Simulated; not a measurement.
SnTe (rock salt), relaxed with PBE (plane waves, PAW): a = b = c = 6.409 Å, α = β = γ = 90.00°.

- gap (eV): 0.05
- ΔH_f (eV/atom): -0.29
- B₀ by P(V) fit (GPa): 40.2

**Question.** The same phase is relaxed and computed with r²SCAN in the same code. What are the cell and these values now?

**Answer.** a = 6.374 Å, b = 6.374 Å, c = 6.374 Å, α = 90.00°, β = 90.00°, γ = 90.00°.

* **gap (eV)**: 0.14
* **ΔH_f (eV/atom)**: -0.26
* **B₀ by P(V) fit (GPa)**: 43.8

All cells were relaxed under the symmetry of their starts (and spin orders); stability against distortions was not tested throughout. Spin–orbit coupling is left out wherever it is not named.

Potentials: the later of the program's two PAW sets.

The program is a plane-wave DFT code.

Formation energies count from the lowest solids of the elements computed at the same level, not from gases.
